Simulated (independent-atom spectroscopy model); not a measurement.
ThMn₂Si₂: microprobe k-ratios

Material: ThMn₂Si₂, density 7.792 g/cm³ (from a cell in the Crystallography Open Database). k-ratios are calculated against notional pure-element standards by Monte Carlo with 8000 tracks; absorption is included, secondary fluorescence is not, and H to Be give no line.

Beam 20 keV at normal incidence, take-off angle 52.5°.

| line | mass share (%) | k-ratio | k / mass fraction | escaping fraction | mean depth (nm) |
| --- | --- | --- | --- | --- | --- |
| Th Mα | 58.3 | 0.514 | 0.88 | 0.80 | 350 |
| Mn Kα | 27.6 | 0.278 | 1.01 | 0.89 | 310 |
| Si Kα | 14.1 | 0.107 | 0.76 | 0.54 | 380 |

Run: 4.0 s of CPU time on 1 thread of Intel(R) Xeon(R) Processor @ 2.60GHz (shared host), peak memory 0.87 GiB. The time includes the standards where they had not yet been cached.
